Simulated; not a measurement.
LiNbO3 (R3c), relaxed with LDA (plane waves, PAW): a = 5.0675 Å, b = 5.0675 Å, c = 13.6877 Å, α = 90.00°, β = 90.00°, γ = 120.00°.

| Item | Value |
|---|---|
| gap (eV) | 3.49 |
| ΔH_f (eV/atom) | -2.71 |
| B₀ by P(V) fit (GPa) | 123 |
| K_Hill (GPa) | 127 |
| G_Hill (GPa) | 75.2 |
| ε∞ | 5.56 |
| ε0 | 39.6 |
| highest Γ mode, no LO–TO term (cm⁻¹) | 890 |
| electron conductivity mass (mₑ) | 1.2 |
| Θ_D (K) | 602 |

### Question
The same phase is relaxed and computed with PBE in the same code. What are the cell and these values now?

### Answer
a = b = 5.1895 Å, c = 14.0153 Å, α = β = 90.00°, γ = 120.00°.

gap (eV): 3.53
ΔH_f (eV/atom): -2.56
B₀ by P(V) fit (GPa): 97.9
K_Hill (GPa): 103
G_Hill (GPa): 54.9
ε∞: 5.24
ε0: 36.9
highest Γ mode, no LO–TO term (cm⁻¹): 858
electron conductivity mass (mₑ): 1.1
Θ_D (K): 522

All cells were relaxed under the symmetry of their starts (and spin orders); stability against distortions was not tested throughout. Rows with no word on spin ran without spin polarisation. Spin–orbit coupling is left out wherever it is not named.

Potentials: the later of the program's two PAW sets.

The program is a plane-wave DFT code.

Formation energies count from the lowest solids of the elements computed at the same level, not from gases.
